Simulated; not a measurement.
Input file for the unnamed code:

Unnamed-code input:
```yaml
crystal:
  lattice:
    - [4.0983234027, 0.0, 0.0]
    - [0.0, 4.0983234027, 0.0]
    - [0.0, 0.0, 9.1209024502]
  atoms:
    - { symbol: Sr, position: [0.0, 0.5, 0.8467343671] }
    - { symbol: Sr, position: [0.5, 0.0, 0.1532656329] }
    - { symbol: Zn, position: [0.5, 0.5, 0.5] }
    - { symbol: Zn, position: [0.0, 0.0, 0.5] }
    - { symbol: As, position: [0.0, 0.5, 0.3316945113] }
    - { symbol: As, position: [0.5, 0.0, 0.6683054887] }
    - { symbol: F, position: [0.5, 0.5, 0.0] }
    - { symbol: F, position: [0.0, 0.0, 0.0] }
kpoints:
  mp_grid: { grid: [7, 7, 3] }
hamiltonian:
  xc: r2scan
  pseudopotentials: { kind: paw }
scf:
  occupations: { method: gaussian, width: 0.01 }
relax:
  f_tol: 0.01
  max_steps: 60
  cell: { stress_tol: 0.015 }
output: { eigenvalues: true }
```

Output (shortened):

```
Relaxation: its limit of steps is 60 (relax.max_steps)
Pseudopotentials: kind: paw
Pseudopotential: Sr, paw, valence charge 10
Pseudopotential: Zn, paw, valence charge 12
Pseudopotential: As, paw, valence charge 15
Pseudopotential: F, paw, valence charge 7
Functional definition: r2SCAN
Crystal: 8 atoms, lattice volume = 153.197 Å³
Basis set: ecut = 500 eV, 3921 PW (Γ), exchange–correlation on 120×120×288 points (64 copies of the dense FFT grid, shifted against one another)
Bands: 53, of which v1, the nominal top of the filled ones, is band 44 counted from 1 (43 counted from 0)
Symmetry: 16 space group operations
Space group: P4/nmm (ITA 129), of the structure as read, at distance tolerance 5.4e-5 Å
k-points: 20 of 147
PAW frozen core: Sr, regenerated for the run's functional
PAW frozen core: Zn, regenerated for the run's functional
PAW frozen core: As, regenerated for the run's functional
PAW frozen core: F, regenerated for the run's functional
Initial wavefunctions: pseudopotential atomic-orbital guess
Eigensolver: davidson
Functional: x = r2scan, c = r2scan; τ floored in thin density (d = 2e-4 eV/Å³)
SCF iter   1: F=—  HF=-25121.282820 eV  |F-HF|=—  |Δ(HF+E_count)|=         —  Δρ=1.26e-2  dr2=1.50e-1  dr2_τ=8.46e-2  ethr=1.77e-3  ⟨swp⟩=10.3  Hψ=5372  notcnv=0
all-band conjugate gradients solve this SCF's bands
preconditioner: auto → Resta (q_TF=auto, 2.488 Å⁻¹)
SCF iter   2: F=—  HF=-25121.393885 eV  |F-HF|=—  |Δ(HF+E_count)|=   1.11e-1  Δρ=2.84e-3  dr2=1.31e-2  dr2_τ=1.62e-3  ethr=1.70e-4  ⟨swp⟩=3.2  Hψ=2065  notcnv=0  defer=76
SCF iter   3: F=—  HF=-25121.389612 eV  |F-HF|=—  |Δ(HF+E_count)|=   4.27e-3  Δρ=2.82e-3  dr2=7.55e-3  dr2_τ=3.08e-4  ethr=1.49e-5  ⟨swp⟩=3.0  Hψ=1608  notcnv=0  defer=76
SCF iter   4: F=—  HF=-25121.388799 eV  |F-HF|=—  |Δ(HF+E_count)|=   8.13e-4  Δρ=1.07e-3  dr2=2.04e-3  dr2_τ=5.57e-5  ethr=8.57e-6  ⟨swp⟩=2.2  Hψ=1532  notcnv=0  defer=76
SCF iter   5: F=—  HF=-25121.388254 eV  |F-HF|=—  |Δ(HF+E_count)|=   5.45e-4  Δρ=2.62e-4  dr2=1.30e-4  dr2_τ=2.99e-6  ethr=2.31e-6  ⟨swp⟩=2.3  Hψ=1724  notcnv=0  defer=76
SCF iter   6: F=—  HF=-25121.388294 eV  |F-HF|=—  |Δ(HF+E_count)|=   3.95e-5  Δρ=1.01e-4  dr2=2.21e-5  dr2_τ=8.57e-7  ethr=1.48e-7  ⟨swp⟩=2.0  Hψ=1965  notcnv=0  defer=76
SCF iter   7: F=—  HF=-25121.388286 eV  |F-HF|=—  |Δ(HF+E_count)|=   7.21e-6  Δρ=2.74e-5  dr2=1.84e-6  dr2_τ=9.74e-8  ethr=2.51e-8  ⟨swp⟩=2.0  Hψ=1622  notcnv=0  defer=76
SCF iter   8: F=—  HF=-25121.388287 eV  |F-HF|=—  |Δ(HF+E_count)|=   4.57e-7  Δρ=1.38e-5  dr2=1.98e-7  dr2_τ=1.31e-8  ethr=2.09e-9  ⟨swp⟩=2.0  Hψ=1812  notcnv=0  defer=76
SCF iter   9: F=-25121.388287 eV  HF=-25121.388287 eV  |F-HF|=4.37e-9  |Δ(HF+E_count)|=   7.75e-8  Δρ=3.77e-6  dr2=2.70e-8  dr2_τ=6.73e-10  ethr=1.14e-10  ⟨swp⟩=13.0  Hψ=5381  notcnv=0
SCF 1 converged in 9 iterations: F = -25121.388287 eV  dr2 = 2.70e-8
relax step   1: F+E_penalty+E_count = -25121.38828697 eV  Δ(F+E_penalty+E_count) = +0.000e0 eV  max|allowed force component| = 6.033e-3 eV/Å  Δτ_max = 0.0000 Å  P = +0.001 GPa  Ω = 153.197 Å³  (9 SCF iters, dr2 threshold 1.00e-7 eV, accepted)
Crystal: 8 atoms, lattice volume = 153.197 Å³
Initial density: handed on by an earlier stage of this run
Initial wavefunctions: pseudopotential atomic-orbital guess (no wavefunctions were taken with the density)
iter 1 solved again at ethr=5.55e-7 eV; its pass at ethr=3.10e-3 eV (dr2=4.88e-4 eV) is discarded
SCF iter   1: F=—  HF=-25121.388284 eV  |F-HF|=—  |Δ(HF+E_count)|=         —  Δρ=4.02e-6  dr2=3.08e-8  dr2_τ=8.92e-10  ethr=5.55e-7  ⟨swp⟩=4.3  Hψ=8573  notcnv=0
preconditioner: auto → Resta (q_TF=auto, 2.488 Å⁻¹)
SCF iter   2: F=—  HF=-25121.388287 eV  |F-HF|=—  |Δ(HF+E_count)|=   2.47e-6  Δρ=2.45e-6  dr2=1.02e-8  dr2_τ=5.86e-10  ethr=3.50e-11  ⟨swp⟩=4.0  Hψ=2749  notcnv=0
SCF iter   3: F=—  HF=-25121.388287 eV  |F-HF|=—  |Δ(HF+E_count)|=   3.96e-9  Δρ=1.32e-6  dr2=3.52e-9  dr2_τ=6.22e-11  ethr=1.16e-11  ⟨swp⟩=2.7  Hψ=1792  notcnv=0
SCF iter   4: F=—  HF=-25121.388287 eV  |F-HF|=—  |Δ(HF+E_count)|=   2.25e-9  Δρ=6.60e-7  dr2=3.87e-10  dr2_τ=2.06e-11  ethr=4.00e-12  ⟨swp⟩=2.0  Hψ=1540  notcnv=0
SCF iter   5: F=—  HF=-25121.388287 eV  |F-HF|=—  |Δ(HF+E_count)|=  1.09e-11  Δρ=2.30e-7  dr2=6.83e-11  dr2_τ=2.23e-12  ethr=1.00e-12  ⟨swp⟩=2.0  Hψ=1495  notcnv=0
SCF iter   6: F=-25121.388287 eV  HF=-25121.388287 eV  |F-HF|=0.00e0  |Δ(HF+E_count)|=  2.91e-11  Δρ=5.72e-8  dr2=6.39e-12  dr2_τ=3.73e-13  ethr=1.00e-12  ⟨swp⟩=6.3  Hψ=5555  notcnv=0
SCF 2 converged in 6 iterations: F = -25121.388287 eV  dr2 = 6.39e-12
relax step   2: F+E_penalty+E_count = -25121.38828698 eV  Δ(F+E_penalty+E_count) = -8.338e-9 eV  max|allowed force component| = 6.053e-3 eV/Å  Δτ_max = 0.0000 Å  P = +0.001 GPa  Ω = 153.197 Å³  stress off target by 3.99e-3 GPa  SCF on the basis re-selected at this cell (its energy is not comparable with the rows above)  (6 SCF iters)
basis re-selected at this cell: Δ(F+E_penalty+E_count) = -8.338e-9 eV, ΔP =  0.000 GPa vs the last step
the relaxation is at rest under the 16 symmetry operations that the run kept from its start: a minimum is not shown …
SCF converged after 6 iterations
Free energy (F): -25121.388287 eV
Harris-Foulkes:  -25121.388287 eV  (|F-HF|=0.00e0)
Internal energy: -25121.388287 eV  (E = F + TS)
E sigma→0 (E₀):  -25121.388287 eV
Fermi energy:    9.695385 eV
--- Per-component energies (eV) ---
  E_band       = -656.275067
  E_kinetic    = 1379.508608
  E_local      = -10097.260733  (includes V_loc(G=0)·N_el)
  E_nonlocal   = 441.804940
  E_hartree    = 4519.393503
  E_xc         = -886.378344
  E_vxc        = -869.571638  (∫ρ·V_xc dr)
  E_paw        = -13231.338030  (= ΣΔE_a)
  E_vpaw       = -600.248057  (= ΣTr[D̂ρ^β])
  E_aug_tail   = 0.001964  (compensation charges beyond the density's cutoff)
  E_vtau       = 50.702844  (kinetic-family band-sum trace: ∫τ·v_τ [+ j·A + Jᵃ·Aᵃ] dr)
  E_ewald      = -7243.485286
  E_core_change = -3.634909  (= ΣΔE_core)
  E_smearing   =  0.000000  (= −TS)
  E_closure    = 0.000000  (closes the sum)
  Σ components = -25121.388287   (vs F -25121.388287, Δ=0.00e0)
  [band-id]    e_kinetic+e_local+e_nonlocal+2·e_hartree+e_vxc+e_vpaw+e_augmentation_tail+e_vtau = -656.275064   (vs E_band -656.275067, Δ=2.92e-6)
--- Forces (eV/Å), atoms counted from 1 ---
  atom   1  Sr     0.00000000     0.00000000     0.00427043
  atom   2  Sr     0.00000000     0.00000000    -0.00427043
  atom   3  Zn     0.00000000     0.00000000     0.00000000
  atom   4  Zn     0.00000000     0.00000000     0.00000000
  atom   5  As     0.00000000     0.00000000     0.00605348
  atom   6  As     0.00000000     0.00000000    -0.00605348
  atom   7  F      0.00000000     0.00000000     0.00000000
  atom   8  F      0.00000000     0.00000000     0.00000000
  max |Σ_I F_I| component: 6.51e-19 eV/Å
--- Stress (GPa, compression-positive) ---
        0.003101       0.000000       0.000000
        0.000000       0.003101       0.000000
        0.000000       0.000000      -0.003985
  P = ⅓ Tr σ = 0.0007 GPa (0.007 kbar)
  The stress holds the Pulay correction. Without it, at fixed plane waves, as pw.x and ABINIT print it: P = -0.0503 GPa
  The stress includes an estimate of the error left by incomplete SCF convergence (largest component 0.0000 GPa).
--- Band table (eV; the first three rows and the last of 20) ---
  k-point 0: bands = ["-27.1849", "-27.1352", "-26.1635", "-26.1635", "-26.1629", "-26.1629", "-26.1624", "-26.1620", "-26.1576", "-26.1573", "-26.1539", "-26.1538", "-16.7273", "-16.3764", "-8.5979", "-8.5979", "-8.5653", "-8.4755", "-8.4755", "-8.4150", "-2.9981", "-1.8359", "1.4775", "1.5586", "1.5922", "1.5922", "1.5938", "1.9835", "1.9835", "2.0568", "2.1479", "2.3597", "2.5700", "2.5700", "2.7363", "2.8740", "3.6578", "3.6578", "4.8019", "6.9641", "6.9641", "8.3812", "9.1590", "9.1590", "10.2317", "11.0234", "11.4328", "12.3951", "13.8101", "14.3838", "14.5676", "14.5676", "14.7434"]
  k-point 1: bands = ["-27.1849", "-27.1352", "-26.1635", "-26.1635", "-26.1629", "-26.1629", "-26.1624", "-26.1620", "-26.1576", "-26.1573", "-26.1539", "-26.1538", "-16.7273", "-16.3764", "-8.5979", "-8.5979", "-8.5699", "-8.4755", "-8.4755", "-8.4101", "-3.0049", "-1.8198", "1.4775", "1.5325", "1.5918", "1.5918", "1.6389", "1.9835", "1.9835", "2.0553", "2.1479", "2.3597", "2.5717", "2.5717", "2.5932", "2.8759", "3.6551", "3.6551", "5.0582", "6.9731", "6.9731", "8.0679", "9.1451", "9.1451", "10.3103", "11.1114", "11.9655", "11.9877", "13.6569", "14.5323", "14.5824", "14.5824", "14.7516"]
  k-point 2: bands = ["-27.1796", "-27.1347", "-26.1635", "-26.1635", "-26.1630", "-26.1630", "-26.1622", "-26.1619", "-26.1576", "-26.1573", "-26.1538", "-26.1537", "-16.7205", "-16.4054", "-8.6281", "-8.5879", "-8.5429", "-8.5360", "-8.4774", "-8.3757", "-2.8808", "-1.8007", "1.4994", "1.5805", "1.6196", "1.6202", "1.6346", "1.9632", "2.0112", "2.0425", "2.1234", "2.2941", "2.6045", "2.6116", "2.7899", "2.8966", "3.5834", "3.5874", "4.8583", "5.9846", "7.1304", "8.2921", "8.3739", "9.1206", "10.7345", "11.8875", "11.9287", "13.1361", "13.1747", "14.1648", "14.4377", "14.6908", "14.7185"]
  k-point 19: bands = ["-27.1317", "-27.1293", "-26.1640", "-26.1639", "-26.1631", "-26.1631", "-26.1604", "-26.1604", "-26.1574", "-26.1574", "-26.1532", "-26.1532", "-16.6643", "-16.6475", "-8.6813", "-8.6456", "-8.6440", "-8.6134", "-8.3720", "-8.3574", "-1.6637", "-1.5907", "1.4683", "1.5217", "1.8452", "1.8777", "1.8892", "1.9333", "2.0386", "2.0525", "2.0593", "2.0853", "2.4123", "2.4805", "3.2389", "3.2391", "3.6258", "3.6996", "4.4341", "4.4374", "5.9261", "6.3262", "6.5920", "6.8405", "11.8171", "11.8483", "12.1397", "12.1531", "14.5149", "14.6607", "15.3939", "15.4262", "15.9376"]
  band table: 53 of 53 bands, residual norms ≤ 1.0e-3 eV
--- Relaxed structure (1 steps of the walk, 1 accepted, 1 SCFs on fresh bases) ---
  F+E_penalty+E_count = -25121.38828698 eV   max|allowed force component| = 6.053e-3 eV/Å   (the final SCF, on the basis selected at the relaxed cell)
to start a new deck from the relaxed geometry:
  cell:  # Å, volume = 153.1970 Å³
    - [4.0983234027, 0.0, 0.0]
    - [0.0, 4.0983234027, 0.0]
    - [0.0, 0.0, 9.1209024502]
  atoms:
    - { symbol: Sr, position: [0.0, 0.5, 0.8467343671] }
    - { symbol: Sr, position: [0.5, 0.0, 0.1532656329] }
    - { symbol: Zn, position: [0.5, 0.5, 0.5] }
    - { symbol: Zn, position: [0.0, 0.0, 0.5] }
    - { symbol: As, position: [0.0, 0.5, 0.33169451130000005] }
    - { symbol: As, position: [0.5, 0.0, 0.6683054887000001] }
    - { symbol: F, position: [0.5, 0.5, 0.0] }
    - { symbol: F, position: [0.0, 0.0, 0.0] }
```

Cost: very roughly 40 core-seconds on shared cores.

The workflow started from a Materials Project entry (that database holds measured and hypothetical structures alike); the Crystallography Open Database copy checked does not list it. Whether it is the stable phase at ambient conditions was not checked. The cell was relaxed with r²SCAN under the symmetry of its start; its stability against distortions is not shown here. Spin–orbit coupling is left out wherever it is not named.

Potentials: the later of the program's two PAW sets.

The unnamed code is a plane-wave DFT program.
